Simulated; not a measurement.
**Formation energy of AcSb (WC-type structure)**

The computed numbers are results of r²SCAN, scalar-relativistic (no spin polarisation) in a plane-wave PAW code at 600 eV, Γ-centred 8×8×8 mesh, 0.05 eV Gaussian smearing; PAW files: the program's generated set soft_2.

The structure was built from a prototype; whether the compound forms in it isn't claimed.

It takes space group P-6m2 (No. 187, hexagonal). Conventional cell: a = 4.643 Å, b = 4.643 Å, c = 4.265 Å, α = 90.00°, β = 90.00°, γ = 120.00°. Ac (site symmetry -6m2) is surrounded by 6 Sb at 3.43 Å. Around Sb (site symmetry -6m2) lie 6 Ac at 3.43 Å. (Shells end 15 % past the nearest neighbour.)

The elements were computed in their standard states with the same datasets, cutoff and functional (metals past bismuth relaxed, though not below 94.5 % of their measured volumes, the rest of the way estimated from pressure and bulk modulus). Total energies depend on the potentials used, so only differences within one code and one set of settings carry meaning.

Energy of the relaxed cell (2 atoms, smearing extrapolated to zero): -22544.395 eV. Elements, in eV/atom: Ac -16042.717, Sb -6499.126.

Question: What is the formation energy?

Answer: [-22544.395 − (1 × -16042.717 + 1 × -6499.126)] / 2 = -1.28 eV/atom, or -123 kJ per mole of atoms.

The value is for 0 K, without zero-point energy. A negative value shows stability against the elements alone, not against other compounds or structures.

Bader charges against formal ones: Ac +1.73 (+3), Sb −1.73 (−3). The cations give up 58 % of the formal charge; Bader charges stay under formal ones because the anions' density reaches into the cations' basins, the more so the higher the formal charge and the softer the anion.

Formal charges Ac³⁺, Sb³⁻ balance and leave closed shells on every ion, so a gap is expected, but the run's is only 0.02 eV, under the smearing width; semilocal functionals make gaps too small.

These numbers lack spin–orbit coupling. Spin–orbit coupling shifts the heavy anion's p levels by more than this gap and may close it.

Wall-clock times with 2 atoms in the input, where recorded: r2SCAN fixed-volume relaxation (5 runs), 74 s to 2.2 min each; r2SCAN single point, 2.4 min. They ran on 2 threads (processor not recorded). This isn't a like-for-like benchmark. The program was a development build.
